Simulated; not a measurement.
KCmS2 in the NaFeO2-type structure

Level of theory: DFT, PBE+U (U_eff = 4 eV on Cm 5f) with spin–orbit coupling, two-component spinors; plane waves to 420 eV with PAW datasets, 6×6×6 k-mesh, Gaussian smearing of 0.05 eV. The datasets are the program's generated set soft_2.

```
K Cm S
1.0
     2.07328    1.19701    7.39258
    -2.07328    1.19701    7.39258
     0.00000   -2.39402    7.39258
K Cm S
1 1 2
Direct
  0.50000 0.50000 0.50000
  0.00000 0.00000 0.00000
  0.26483 0.26483 0.26483
  0.73517 0.73517 0.73517
```

This is a trial structure made by placing the elements on a prototype's sites, so it needn't be the stable form.

Magnetic state: ferromagnetic, site spin moments Cm 5.95 μB, along [001] (Cartesian), which lowers the symmetry.

Problem. Which orbitals make up the states within about 0.6 eV of each band edge?

Solution. Valence edge: S 3p 88 %. Conduction edge: Cm 6d 78 %, S 3p 13 %. Shares are among the projected shells; the gap is 1.74 eV.

Density of states (tetrahedra, averaged over 0.4 eV; states/eV per cell of 4 atoms; energy in eV from the Fermi level):

| E (eV) | DOS |
| --- | --- |
| -5.65 | 0.0 |
| -5.25 | 7.5 |
| -4.85 | 5.0 |
| -4.45 | 3.1 |
| -4.05 | 3.6 |
| -3.65 | 3.3 |
| -3.25 | 4.0 |
| -2.85 | 6.0 |
| -2.45 | 5.3 |
| -2.05 | 4.2 |
| -1.65 | 4.0 |
| -1.25 | 1.3 |
| -0.85 | 0.1 |
| -0.45 | 0.0 |
| -0.05 | 0.0 |
| 0.35 | 0.0 |
| 0.75 | 0.0 |
| 1.15 | 0.3 |
| 1.55 | 1.0 |
| 1.95 | 2.4 |
| 2.35 | 4.0 |
| 2.75 | 5.1 |
| 3.15 | 9.8 |
| 3.55 | 4.3 |
| 3.95 | 3.9 |
| 4.35 | 3.6 |
| 4.75 | 4.8 |
| 5.15 | 4.4 |
| 5.55 | 5.1 |
| 5.95 | 4.4 |

Formal charges K⁺, Cm³⁺, S²⁻ leave Cm³⁺ with an open 5f⁷ shell. A part-filled shell gives a gap only if something splits it: here on each such atom exchange fills one spin channel and leaves the other empty, so the half-filled shell acts almost as a closed one, and the gap is 1.74 eV.

The lowest excitation takes an electron from S back to Cm, as in polar semiconductors.

Of the 7.08 f electrons on Cm, 3.86 have j = 5/2 and 3.22 have j = 7/2, a share of 55 % in j = 5/2. Without spin–orbit coupling the share would be 6/14 = 43 %, in the jj limit 85 %, so the shell stands 28 % of the way to jj coupling; exchange, which aligns spins across both levels, holds it back.

Hund's first rule gives Cm³⁺ with 7 f electrons 7 unpaired spins, a spin moment of 7 μB; the run has 5.95 μB on Cm (Gaussian weights of 0.5 Å) and 7.08 f electrons on orthogonalised orbitals. The moment is close to the ion's, so in this run the shell is localised and nearly fully polarised.

Open d and f shells can converge to several self-consistent states; this is the one that the run reached. Site moments are of spin, integrated over Gaussian weights of 0.5 Å, which gives about a tenth less on f atoms than spheres do. No antiparallel order was tried.

On the Cm 5f shell the spin moment is 6.59 μB and the orbital moment 0.16 μB, parallel to it, 6.75 μB net (projected on atomic orbitals, along the moments' axis).

Time and hardware: the run behind this (4 atoms in its input, 3 SCF iterations) needed 2.6 min of wall time on 4 threads (processor not recorded). The command was `dft run input.yaml --threads 4 --pin off --max-ram 6144MiB --backend cpu --events-out ev --progress --plain --runs-dir out`. The program was a development build.
